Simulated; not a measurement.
The relaxed structure here is a generated cell of CoAs: the first start was made by a random draw of sites in a space group, and the end was not matched to a known phase here, so it may be hypothetical.

The end point of a relaxation of CoAs. Method: PBE (plane waves to 420 eV, PAW, scalar-relativistic).

```cif
data_AsCo
_chemical_formula_sum 'As1 Co1'
_space_group_name_H-M_alt 'P 1'
_space_group_IT_number 1
_cell_length_a 3.42740
_cell_length_b 3.42740
_cell_length_c 3.42740
_cell_angle_alpha 60.000
_cell_angle_beta 60.000
_cell_angle_gamma 60.000
loop_
_space_group_symop_operation_xyz
  'x, y, z'
loop_
_atom_site_label
_atom_site_type_symbol
_atom_site_fract_x
_atom_site_fract_y
_atom_site_fract_z
_atom_site_occupancy
As1 As 0.50000 0.50000 0.50000 1
Co1 Co 0.00000 0.00000 0.00000 1
```

Problem. Determine the symmetry and give the standard cell with its independent sites.

Solution. Space group Fm-3m (No. 225); a = 4.847 Å, b = 4.847 Å, c = 4.847 Å, α = 90.00°, β = 90.00°, γ = 90.00°

```
atom  site  symmetry       x       y       z
----  ----  --------  ------  ------  ------
As      4b      m-3m  0.5000  0.5000  0.5000
Co      4a      m-3m  0.0000  0.0000  0.0000
```

This is the rock salt type.

Problem. Give the shortest distances between elements (the closest pairs, up to four, under 3.6 Å).

Solution. As–Co 2.42 Å; As–As 3.43 Å; Co–Co 3.43 Å.

```json
{
 "volume_per_atom": "14.23 Å³",
 "density": "7.81 g/cm³",
 "band_gap": "zero (metallic)",
 "Density of states at the Fermi level": "about 1.2 states/eV/atom (0.05 eV Fermi–Dirac broadening, 17×17×17 k-mesh)",
 "magnetic_moment": "zero (the starting moments vanished)"
}
```

No spin polarisation in the result: the starting moments vanished. A magnetic state may lie lower.

The run could not lose the symmetry of its start, so the end can be a saddle point.

All atoms sit on sites fixed by symmetry, so only the cell could relax.
